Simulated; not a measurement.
Cr:
```
CELL_PARAMETERS angstrom
      2.95923     0.00000     0.00000
      0.00000     2.95923     0.00000
      0.00000     0.00000     2.95923
ATOMIC_POSITIONS crystal
  Cr 0.00000 0.00000 0.00000
  Cr 0.50000 0.50000 0.50000
```
The run started spin-polarised and ended antiferromagnetic, with opposite moments on the two Cr atoms.

Relaxed with r²SCAN. Special points in fractions of this cell's reciprocal vectors: Γ (0.000, 0.000, 0.000); X (0.000, 0.500, 0.000); M (0.500, 0.500, 0.000); R (0.500, 0.500, 0.500).

List the band energies nearest the Fermi level at these points for DFT-r²SCAN with PAW potentials.

In eV from the Fermi level; about four levels below and three above (degenerate sets whole), none deeper than 8.9 eV; points with the same levels are listed once.

| k | below | above |
|---|---|---|
| Γ ↑ | -4.15 -4.15 -1.57 -1.57 -1.57 | 1.58 1.58 3.11 3.11 3.11 |
| X ↑ | -1.94 -1.94 -1.07 -0.23 | 1.20 1.20 1.21 |
| M ↑ | -4.69 -4.35 -2.74 -2.74 | 0.23 0.28 0.28 |
| R ↑ | -3.44 -3.44 -3.44 -1.41 -1.41 -1.41 | 0.28 0.28 3.10 3.10 |

Space group Im-3m (bcc (W type)). The r²SCAN relaxation kept the symmetry of its start, as lowered by the spin order. Spin order of the final state: antiferromagnetic, chosen from 4 collinear starts compared on coarse meshes (ties went to the first, and starts can fall back to one state), not a proven ground state. Textbook magnetic order: a spin-density-wave antiferromagnet. Other orbital occupations within this spin state were not tried. For itinerant 3d metals, meta-GGAs of the SCAN family and hybrids are commonly reported to give too large moments. Point labels and valley counts follow the cell and symmetry of the run, lower than the named group.

Potentials: the later of the program's two PAW sets.
